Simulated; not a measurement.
**Property card for two-dimensional V₂OSeTe**

V2OSeTe:
```
V2OSeTe
1.0
    3.92906     0.00000     0.00000
    0.00000     3.92906     0.00000
    0.00000     0.00000    34.00000
O V Te Se
1 2 1 1
Direct
  0.00000   0.00000   0.49337
  0.50000   0.00000   0.49574
  0.00000   0.50000   0.49574
  0.50000   0.50000   0.55385
  0.50000   0.50000   0.44615
```
The run is spin-polarised; directions of the spins, atom by atom: 0 ↑ ↓ 0 0.
Free-standing layer in the xy plane with vacuum along z and no interaction between images.

Method: the unnamed program at the r²SCAN+D4 level (PAW). Lattice and atoms are relaxed at this level; other levels are named.

Structure:

- In-plane lattice: a = 3.929 Å
- Distance between the outermost nuclei: 3.66 Å

Electronic structure:

- Electronic character = metallic
- Work function = 5.07 eV to the lower-energy, 5.70 eV to the higher-energy of the two vacuum levels (one on each side of the layer)
- Step of the vacuum level across the layer = 0.63 eV

Magnetism:

* **Magnetic order**: antiferromagnetic
* **Net moment**: 0.00 μB per atom

Space group P4mm (V2Se2O-type). The layer was typed in or built on a layer type; whether it exists free-standing was not checked. Symmetry was held in the r²SCAN+D4 relaxation, as lowered by the spin order; whether a distortion lowers the energy is not shown. Spin order of the final state: antiferromagnetic, chosen from 3 collinear starts compared on coarse meshes (ties went to the first, and starts can fall back to one state), not a proven ground state. Other orbital occupations within this spin state were not tried. No Hubbard U is applied. The compound may be a true metal, but semilocal functionals without U, or a wrong spin order, can also close a gap. Spin–orbit coupling is left out wherever it is not named.

Potentials: the later of the program's two PAW sets.
